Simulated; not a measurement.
Given:

Sr:
```cif
data_Sr
_chemical_formula_sum 'Sr1'
_space_group_name_H-M_alt 'P 1'
_space_group_IT_number 1
_cell_length_a 3.95906
_cell_length_b 3.95906
_cell_length_c 3.95906
_cell_angle_alpha 109.471
_cell_angle_beta 109.471
_cell_angle_gamma 109.471
loop_
_space_group_symop_operation_xyz
  'x, y, z'
loop_
_atom_site_label
_atom_site_type_symbol
_atom_site_fract_x
_atom_site_fract_y
_atom_site_fract_z
_atom_site_occupancy
Sr1 Sr 0.00000 0.00000 0.00000 1
```

This is the LDA-relaxed structure.

Q: All from the unnamed program at the LDA level (PAW), unless another level is named. Give the Debye temperature from the elastic constants.

A: 143 K.

Q: Give the elastic constants (relaxed ions, GPa).

A: C11 = 16.6, C12 = 12.3, C44 = 16.0.

Space group Im-3m (bcc (W type)). This is a known high-temperature phase of the composition, computed here at zero pressure and temperature. The LDA relaxation kept the symmetry of its start; its stability against distortions is not shown here. The volume lies over 15 % below that of the usual cell of this phase: another minimum, or an error of the functional. As this level gives no gap, shear constants depend on the k-mesh and smearing (Fermi–Dirac, 0.1 eV here).

Potentials: the earlier of the program's two PAW sets. The files were generated under PBE; for other functionals the program regenerates the frozen cores, and for LDA and PBEsol the local potential too.
